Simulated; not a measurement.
LiNbO$_{3}$:
```cif
data_Li2Nb2O6
_chemical_formula_sum 'Li2 Nb2 O6'
_space_group_name_H-M_alt 'P 1'
_space_group_IT_number 1
_cell_length_a 5.44515
_cell_length_b 5.44515
_cell_length_c 5.44515
_cell_angle_alpha 56.830
_cell_angle_beta 56.830
_cell_angle_gamma 56.830
loop_
_space_group_symop_operation_xyz
  'x, y, z'
loop_
_atom_site_label
_atom_site_type_symbol
_atom_site_fract_x
_atom_site_fract_y
_atom_site_fract_z
_atom_site_occupancy
Li1 Li 0.75000 0.75000 0.75000 1
Li2 Li 0.25000 0.25000 0.25000 1
Nb1 Nb 0.00000 0.00000 0.00000 1
Nb2 Nb 0.50000 0.50000 0.50000 1
O1 O 0.62962 0.87038 0.25000 1
O2 O 0.37038 0.12962 0.75000 1
O3 O 0.25000 0.62962 0.87038 1
O4 O 0.75000 0.37038 0.12962 1
O5 O 0.87038 0.25000 0.62962 1
O6 O 0.12962 0.75000 0.37038 1
```

Relaxed with PBEsol.

**Question.** Decompose the optical modes at the zone centre into irreducible representations, and say which are infrared and Raman allowed.

**Answer.** Point group -3m: Γ_opt = A1g + 2A1u + 3A2g + 3A2u + 4Eg + 5Eu. Infrared: A2u, Eu. Raman: A1g, Eg.

**Question.** Assign frequencies (DFPT, DFT-PBEsol with PAW potentials; without the LO–TO term).

**Answer.** A2u 201i, A2g 101i, Eu 98i, A2u 67, Eg 171, Eu 184, A1u 274, A1g 379, Eu 381, A2g 405, Eg 408, A1u 417, Eu 421, A2u 466, Eg 470, Eu 513, Eg 560, A2g 872 cm⁻¹.

Space group R-3c. The first step of the workflow began from a Materials Project structure, measured or hypothetical; the Crystallography Open Database files this formula in space group No. 167, but the cells were not matched. It is not the phase usual at ambient conditions (space group No. 161). Symmetry was held in the PBEsol relaxation. At this level the phase is dynamically unstable (imaginary phonons). The run is not spin-polarised.

Potentials: the later of the program's two PAW sets.
